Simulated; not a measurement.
Cs₂NaScCl₆ in space group Fm-3m (No. 225; Cs on 8c, Na on 4b, Sc on 4a, Cl on 24e) at seven volumes, DFT-LDA with PAW potentials, atoms relaxed at each in a fixed cubic cell. One row is withheld.

```json
[
 {"V (Å³/atom)": "23.964", "P (GPa)": "3.60", "gap on the k-mesh (eV)": "3.91"},
 {"V (Å³/atom)": "24.754", "P (GPa)": "2.16", "gap on the k-mesh (eV)": "3.91"},
 {"V (Å³/atom)": "25.544", "P (GPa)": "?", "gap on the k-mesh (eV)": "?"},
 {"V (Å³/atom)": "26.334", "P (GPa)": "-0.01", "gap on the k-mesh (eV)": "3.90"},
 {"V (Å³/atom)": "27.124", "P (GPa)": "-0.80", "gap on the k-mesh (eV)": "3.89"},
 {"V (Å³/atom)": "27.914", "P (GPa)": "-1.45", "gap on the k-mesh (eV)": "3.88"},
 {"V (Å³/atom)": "28.704", "P (GPa)": "-1.97", "gap on the k-mesh (eV)": "3.88"}
]
```

Q: Fit the shown pressures and predict the withheld one.

A: P = (3/2)B₀(x^(7/2) − x^(5/2))[1 + (3/4)(B′ − 4)(x − 1)] with x = (V₀/V)^(2/3). Least squares on the six rows gives V₀ = 26.328 Å³/atom, B₀ = 29.3 GPa, B′ = 5.73. At V = 25.544, x = 1.0204 and P = 0.97 GPa. The run itself gave 0.97 GPa.

Q: Do the same for the gap.

A: A parabola in y = ln(V/V₀) gives E_g = 3.90 + (-0.2)y + (-1)y² eV; at y = -0.0302 that is 3.90 eV. The run gave 3.90 eV.

The first step of the workflow began from a Materials Project structure, measured or hypothetical; the Crystallography Open Database copy checked does not list it. Its standing as an ambient phase is unchecked. The cell was relaxed with LDA under the symmetry of its start; phonons on a q-mesh show no instability. The run is not spin-polarised. Spin–orbit coupling is left out wherever it is not named.

Potentials: the later of the program's two PAW sets.
